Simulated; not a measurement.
## Guessed and relaxed cells of Mg4TlF3

A trial structure of Mg4TlF3 was built thus: species swapped into a database cell of Mg3MnO4 (Pm-3m, No. 221), with F on the Mg sites, Tl on the Mn sites and Mg on the O sites. The dimensions are guesses.

start:

Space group Pm-3m (No. 221). a = 4.791 Å, b = 4.791 Å, c = 4.791 Å, α = 90.00°, β = 90.00°, γ = 90.00°
```csv
atom,site,symmetry,x,y,z
Mg,3d,4/mm.m,0.5000,0.0000,0.0000
Mg,1b,m-3m,0.5000,0.5000,0.5000
Tl,1a,m-3m,0.0000,0.0000,0.0000
F,3c,4/mm.m,0.0000,0.5000,0.5000
```

These are results of an electronic-structure code, DFT PBE, scalar-relativistic, plane waves, PAW, not measurements. Cutoff 420 eV, Gaussian smearing, Γ-centred meshes. Cell and atoms relax first on a coarse mesh and then on a finer one. In between, the cell is made exact in the group found at 0.06 Å. In metals the finer mesh still leaves noise of several meV/atom or more. The steps can't lower the symmetry of their start. No spin polarisation.

end:

Space group Pm-3m (No. 221). a = 5.229 Å, b = 5.229 Å, c = 5.229 Å, α = 90.00°, β = 90.00°, γ = 90.00°
```csv
atom,site,symmetry,x,y,z
Mg,3d,4/mm.m,0.5000,0.0000,0.0000
Mg,1b,m-3m,0.5000,0.5000,0.5000
Tl,1a,m-3m,0.0000,0.0000,0.0000
F,3c,4/mm.m,0.0000,0.5000,0.5000
```

The symmetry stays Pm-3m (No. 221). The volume per atom grows by 30.0 %, from 13.7 to 17.9 Å³. The shortest distance goes from 2.40 Å (Mg–F and Mg–Tl) to 2.61 Å (Mg–F and Mg–Tl). The energy falls by about 0.24 eV/atom (the start's value is from the coarse mesh).

- Volume per atom: 17.88 Å³
- Density: 4.16 g/cm³
- Energy over the elements: −1.30 eV/atom
- Gap on the 8×8×8 mesh of the 8-atom cell: 0 eV (the bands overlap slightly)

Energies over the elements count from the elements' standard structures at the same level (F₂ as a molecule), with no fitted energy shifts. It lies below the elements, which doesn't yet make it stable against other compounds or structures.

The last run used Gaussian smearing of 0.10 eV. Spin–orbit coupling, which can matter for Tl, is left out. Symmetry constrained the relaxation, so the result can be a saddle point. In all, the 3 runs took 34 s on 1 thread of Intel(R) Xeon(R) 6975P-C (Granite Rapids), on a shared host.
